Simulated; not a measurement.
# Property card for two-dimensional Ge4H

Ge4H:
```
Ge4H
1.0
    4.06932     0.00000     0.00000
   -2.03466     3.52413     0.00000
    0.00000     0.00000    54.00000
Ge H
8 2
Direct
  0.33333   0.66667   0.40104
  0.66667   0.33333   0.41564
  0.66667   0.33333   0.46158
  0.00000   0.00000   0.47696
  0.00000   0.00000   0.52304
  0.33333   0.66667   0.53842
  0.33333   0.66667   0.58436
  0.66667   0.33333   0.59896
  0.33333   0.66667   0.37216
  0.66667   0.33333   0.62784
```
The layer is periodic in x and y and isolated along z.

Method: PBE (plane waves, PAW). Lattice and atoms are relaxed at this level; other levels are named.

**Structure**

```yaml
In-plane lattice: a = 4.069 Å
distance_between_the_outermost_nuclei: 13.81 Å
```

**Electronic structure**

```yaml
band_gap: 0.26 eV (direct)
valence_band_maximum: at Γ
conduction_band_minimum: at Γ
Ionisation potential (Kohn–Sham): 4.43 eV
Electron affinity (Kohn–Sham): 4.17 eV
Electron effective mass, in the valley at Γ: 0.068 mₑ
Hole effective mass, in the valley at Γ: "band 1: 0.69 mₑ; band 2: 0.022 mₑ"
Electron effective mass with spin–orbit coupling, in the valley at Γ: 0.068 mₑ
Hole effective mass with spin–orbit coupling, in the valley at Γ: 0.032 mₑ
Gap with spin–orbit coupling: 0.17 eV
HSE06 gap on the PBE cell: 0.87 eV
HSE06 ionisation potential: 4.72 eV
```

Space group P-3m1 (diamond (111) sheet of 4 bilayers). The layer was typed in or built on a layer type; whether it exists free-standing was not checked. The cell was relaxed with PBE under the symmetry of its start; whether a distortion lowers the energy is not shown. Scalar-relativistic: spin–orbit coupling is off unless named, which matters more the heavier the elements.

Potentials: the later of the program's two PAW sets.
